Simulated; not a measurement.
SrSnO3:
```xyz
5
Lattice="4.0587 0.0000 0.0000 0.0000 4.0587 0.0000 0.0000 0.0000 4.0587" Properties=species:S:1:pos:R:3 pbc="T T T"
Sr     0.0000     0.0000     0.0000
Sn     2.0293     2.0293     2.0293
O      0.0000     2.0293     2.0293
O      2.0293     2.0293     0.0000
O      2.0293     0.0000     2.0293
```

Relaxed with PBEsol. Special points in fractions of this cell's reciprocal vectors: Γ (0.000, 0.000, 0.000); X (0.000, 0.500, 0.000); M (0.500, 0.500, 0.000); R (0.500, 0.500, 0.500).

### Question
List the band energies nearest the valence-band maximum at these points for plane-wave PAW PBEsol.

### Answer
In eV from the valence-band maximum; about four levels below and three above (degenerate sets whole), none deeper than 8.9 eV; points with the same levels are listed once.

| k | below | above |
|---|---|---|
| Γ | -1.09 -1.09 -1.09 -0.84 -0.84 -0.84 | 1.37 5.15 5.15 |
| X | -1.29 -1.29 -1.21 -1.21 | 5.39 6.75 6.86 |
| M | -1.71 -1.71 -0.67 -0.07 | 6.98 7.67 8.32 |
| R | -0.65 -0.65 0.00 0.00 0.00 | 5.47 5.47 5.47 |

Space group Pm-3m (cubic perovskite). The cell is a constructed one: a structure type filled with these elements; the Crystallography Open Database files this formula in space group No. 221, but the cells were not matched. Its standing as an ambient phase is unchecked. The cell was relaxed with PBEsol under the symmetry of its start. At this level the phase is dynamically unstable (imaginary phonons). Scalar-relativistic: spin–orbit coupling is off unless named, which matters more the heavier the elements.

Potentials: the later of the program's two PAW sets.
